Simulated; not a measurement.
VO$_{2}$ (rutile)

```xyz
6
Lattice="4.5414 0.0000 0.0000 0.0000 4.5414 0.0000 0.0000 0.0000 2.8318" Properties=species:S:1:pos:R:3 pbc="T T T"
V      0.0000     0.0000     0.0000
V      2.2707     2.2707     1.4159
O      1.3639     1.3639     0.0000
O      3.6346     0.9067     1.4159
O      0.9067     3.6346     1.4159
O      3.1774     3.1774     0.0000
```

This relaxed cell (volume V₀) is scaled evenly in all directions, its shape held. The atoms relax within the cell's symmetry.

The numbers are results of r2SCAN (plane waves to 500 eV, PAW, scalar-relativistic), not measurements. k mesh 10×10×16 (Γ-centred), Fermi-Dirac smearing 0.05 eV. The energy includes the smearing's −TS. Compression counts positive. With the shape held, the modulus is that of even scaling; a crystal free to change shape is softer. Relaxed VO2 ends ferromagnetic. The PAW data are the program's earlier set. This is a high-temperature form of VO2. VO2 is run spin-polarised and with no Hubbard U. VO2 was relaxed with its symmetry unable to fall. Other magnetic orders were not checked, so this need not be the ground state. The zero of ΔE is the relaxed starting cell.

| V (Å³/atom) | ΔE (meV/atom) | moment (μB/cell) | P (GPa) |
|---|---|---|---|
| 9.150 | 31 | 2.00 | 17.9 |
| 9.267 | 19 | 2.00 | 13.8 |
| 9.383 | 10 | 2.00 | 9.9 |
| 9.500 | 5 | 2.00 | 6.4 |
| 9.617 | 1 | 2.00 | 3.1 |
| 9.734 | 0 | 2.00 | 0.0 |
| 9.851 | 1 | 2.00 | -2.8 |
| 9.968 | 4 | 2.00 | -5.4 |
| 10.084 | 9 | 2.00 | -7.8 |
| 10.201 | 15 | 2.00 | -9.9 |
| 10.318 | 23 | 2.00 | -11.8 |

Derived quantities:

```yaml
pressure_at_the_smallest_volume: 17.9 GPa
energy_cost_of_the_largest_compression: 31 meV/atom
energy_cost_of_the_largest_expansion: 23 meV/atom
Bulk modulus at fixed cell shape B₀ (third-order Birch-Murnaghan fit): 243 GPa
Pressure derivative B₀′ (fit): 5.9
equilibrium_volume_of_the_fit: 9.73 Å³/atom
Pressure for 5 % compression (fit): 14.5 GPa
```

(Under strain, the slope of the energy per volume gives the stress and its curvature an elastic modulus.)
